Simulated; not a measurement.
**Question.** Name crystals whose computed values (the unnamed program at the PBEsol level (PAW)) fall in these windows: highest Γ mode, no LO–TO term (cm⁻¹) 210 to 280; G_Hill (GPa) 68 to 85; Θ_D (K) 310 to 420.

**Answer.** 

```tsv
crystal	highest Γ mode, no LO–TO term (cm⁻¹)	G_Hill (GPa)	Θ_D (K)
NbRu, Cmmm (Nb on 2a, Ru on 2c)	241	74.1	359
ZrSe, P-6m2 (Zr on 1a, Se on 1d)	240	81.0	410
NiGe, Pnma (Ni on 4c, Ge on 4c)	280	69.2	407
Nb3Au, A15 (Cr3Si type)	242	76.2	334
CuPd, R-3m (Cu on 3a, Pd on 3b)	256	68.6	358
```
Others may fit too.

Standing as an ambient phase not checked: NbRu, Cmmm (Nb on 2a, Ru on 2c); ZrSe, P-6m2 (Zr on 1a, Se on 1d); Nb3Au, A15 (Cr3Si type); CuPd, R-3m (Cu on 3a, Pd on 3b). Perhaps ordered models of mixed-site phases: NbRu, Cmmm (Nb on 2a, Ru on 2c); CuPd, R-3m (Cu on 3a, Pd on 3b). All cells were relaxed under the symmetry of their starts (and spin orders); stability against distortions was not tested throughout. Rows with no word on spin ran without spin polarisation. Scalar-relativistic: spin–orbit coupling is off unless named, which matters more the heavier the elements.

Potentials: the later of the program's two PAW sets.
